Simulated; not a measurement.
TiAs4Ge2:
```
CELL_PARAMETERS angstrom
      3.79227     0.00000     0.00000
     -1.89613     3.28420     0.00000
      0.00000     0.00000    46.00000
ATOMIC_POSITIONS crystal
  As 0.33333 0.66667 0.39186
  Ge 0.66667 0.33333 0.41656
  As 0.66667 0.33333 0.46938
  Ti 0.00000 0.00000 0.50000
  As 0.33333 0.66667 0.53062
  Ge 0.33333 0.66667 0.58344
  As 0.66667 0.33333 0.60814
```
Free-standing layer in the xy plane with vacuum along z and no interaction between images.

Relaxed with PBE.

All from plane-wave PAW PBE, unless another level is named. Give the electronic character.

metallic.

What about the gap with spin–orbit coupling?

none.

Predict the work function.

4.66 eV.

Space group P-3m1 (MA2Z4 (octahedral core, outer Z over the far inner Z)-type). The layer was typed in or built on a layer type; whether it exists free-standing was not checked. The cell was relaxed with PBE under the symmetry of its start; whether a distortion lowers the energy is not shown. No spin polarisation was allowed. Scalar-relativistic: spin–orbit coupling is off unless named, which matters more the heavier the elements.

Potentials: the later of the program's two PAW sets.
